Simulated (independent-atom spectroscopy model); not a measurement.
Simulated ion backscattering from a thin film (Rutherford cross sections with L'Ecuyer screening, mean atomic weights, no energy loss or resonances); ideal resolution, and atoms about as light as the ion give no peak. Conditions: 2 MeV ⁷Li ions, scattering angle 170°.

Task: Which composition gives this spectrum?

```
energy (keV)  relative intensity
         695                10.6
        1539               100.0
```

In this model the signal per atom, relative to the largest, is 0.0709 for the peak at 695, 1.00 for the peak at 1539.

A. Al₂Pd
B. Al₃Pd₂
C. AlPd₅
D. AlPd₃

Result: B. Assignments: 695 Al, 1539 Pd. Intensity over signal per atom gives Al 10.6/0.0709 ≈ 150, Pd 100.0/1.00 ≈ 100, in the ratio 3 : 2.
